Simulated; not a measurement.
NbC (rock salt)

```
NbC
1.0
    0.00000     2.24093     2.24093
    2.24093     0.00000     2.24093
    2.24093     2.24093     0.00000
C Nb
1 1
Direct
  0.00000   0.00000   0.00000
  0.50000   0.50000   0.50000
```

A phonon eigenvector at Γ is frozen into this cell: atom i moves by Q times the vector below, so Q is the largest atomic displacement, in Å. The cell is held. It is one choice among 3 degenerate patterns.

| atom | x | y | z |
|---|---|---|---|
| C1 | 0.000 | 0.000 | 1.000 |
| Nb2 | 0.000 | 0.000 | -0.129 |

The numbers are results of r2SCAN (plane waves to 500 eV, PAW, scalar-relativistic), not measurements. k mesh 18×18×18 (Γ-centred), Fermi-Dirac smearing 0.05 eV. Compression counts positive. With partly filled bands, energies and forces of such displacements shift with the k mesh and the smearing. NbC is run without spin polarisation. NbC was relaxed with its symmetry unable to fall.

| Q (Å) | P (GPa) |
|---|---|
| -0.180 | (withheld) |
| -0.150 | 3.8 |
| -0.120 | 2.4 |
| -0.090 | 1.4 |
| -0.060 | 0.6 |
| -0.030 | 0.1 |
| 0.000 | 0.0 |
| 0.030 | 0.1 |
| 0.060 | 0.6 |
| 0.090 | 1.4 |
| 0.120 | 2.4 |
| 0.150 | 3.8 |
| 0.180 | (withheld) |

Question: What belongs in the gaps?

Answer: 
- -0.180, P (GPa): 5.5
- 0.180, P (GPa): 5.5

(A displaced cell: forces are minus the slopes of the energy, force constants its curvatures, and phonons follow from these.)
